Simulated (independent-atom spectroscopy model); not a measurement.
# X-ray fluorescence of YbC₂

Material: YbC₂, density 6.993 g/cm³ (from a DFT-relaxed cell). Simulated primary fluorescence of a thick homogeneous sample (Sherman equation, xraylib cascade cross sections); no secondary enhancement or detector response. Only a fixed set of main lines is modelled (Kα, Kβ; from Sc Lℓ, Lη, Lα, Lβ1-4,6,15, Lγ1-3; from Gd Mα and Mβ, which are rough), and Siegbahn partners within 80 eV are merged at their weighted mean. Lines under 1 keV or 0.3 % are left out.

Conditions: 8.048 keV photons, incidence 30°, take-off 60° from the surface.

```
energy (keV)  assignment  relative intensity  depth (μm)
       1.522    Yb Mα1,2               100.0        0.85
       1.570       Yb Mβ                11.7        0.36
```

The depth is the 1/e sampling depth of each line in this geometry.

No peak is listed for C: its lines are not excited, lie outside the range or fall under the cut.
